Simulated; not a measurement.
**SiCO4: computed property card**

SiCO4:
```yaml
crystal:
  lattice:
    - [-2.21371, 2.21371, 3.30037]
    - [2.21371, -2.21371, 3.30037]
    - [2.21371, 2.21371, -3.30037]
  atoms:
    - { symbol: Si, position: [0.00000, 0.00000, 0.00000] }
    - { symbol: C, position: [0.75000, 0.25000, 0.50000] }
    - { symbol: O, position: [0.41280, 0.27286, 0.42218] }
    - { symbol: O, position: [0.85068, 0.99062, 0.57782] }
    - { symbol: O, position: [0.72714, 0.14932, 0.13994] }
    - { symbol: O, position: [0.00938, 0.58720, 0.86006] }
```

Space group I-4 (No. 82); conventional cell a = b = 4.427 Å, c = 6.601 Å, α = β = γ = 90.00°.

Method: PBE (plane waves, PAW). Structure relaxed to zero pressure with the same functional. Other levels are named where they apply.

**Cell and energy**

- Volume per atom: 10.78 Å³
- Density: 2.67 g/cm³
- Formation energy from the elements (no fitted shifts): -1775 meV/atom

**Electronic structure**

* **Band gap**: 6.89 eV (indirect)
* **Valence-band maximum**: at M
* **Conduction-band minimum**: at Γ
* **Smallest direct gap on the standard path**: 7.18 eV
* **Electron effective mass**: 0.56 mₑ (isotropic)

**Mechanics**

* **Bulk modulus (Birch–Murnaghan fit)**: 65.3 GPa
* **Pressure derivative B′**: 2.8

The start of the workflow was typed in or built on a structure type; neither database checked (COD, Materials Project) lists it. Its standing as an ambient phase is unchecked. The PBE relaxation kept the symmetry of its start; whether a distortion lowers the energy is not shown. The volume moved by 18 % from the start of the relaxation. The references are the lowest solids computed at this level, not always the standard phases (solids in place of the gases).

Potentials: the earlier of the program's two PAW sets.
